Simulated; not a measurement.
GeO₂:
```cif
data_Ge2O4
_chemical_formula_sum 'Ge2 O4'
_space_group_name_H-M_alt 'P42/mnm'
_space_group_IT_number 136
_space_group_name_Hall '-P 4n 2n'
_cell_length_a 4.42785
_cell_length_b 4.42785
_cell_length_c 2.88428
_cell_angle_alpha 90.000
_cell_angle_beta 90.000
_cell_angle_gamma 90.000
loop_
_atom_site_label
_atom_site_type_symbol
_atom_site_symmetry_multiplicity
_atom_site_Wyckoff_symbol
_atom_site_fract_x
_atom_site_fract_y
_atom_site_fract_z
_atom_site_occupancy
Ge1 Ge 2 a 0.00000 0.00000 0.00000 1
O1 O 4 f 0.30631 0.30631 0.00000 1
```

Relaxed at zero pressure with PBEsol (plane waves, PAW).

Task: The volume is lowered by 6 % and shape and atoms relax at that volume. What pressure results, and how do the axes share the change?

Result: 16.4 GPa; a -2.5 %, b -2.5 %, c -1.1 %; the energy rises by 27 meV/atom.

Task: The gap sampled on the k-mesh is 1.57 eV before. And after?

Result: 2.35 eV.

Task: Give the new structure.

Result: 
Space group P4₂/mnm (No. 136); a = 4.3172 Å, b = 4.3172 Å, c = 2.8520 Å, α = 90.00°, β = 90.00°, γ = 90.00°

```tsv
atom	site	symmetry	x	y	z
Ge	2a	m.mm	0.0000	0.0000	0.0000
O	4f	m.2m	0.3045	0.3045	0.0000
```

The phase is kept; no other phase was compared at this pressure.

Space group P4_2/mnm (rutile). The cell was relaxed with PBEsol under the symmetry of its start; phonons on a q-mesh show no instability. Spin–orbit coupling is left out wherever it is not named.

Potentials: the later of the program's two PAW sets.
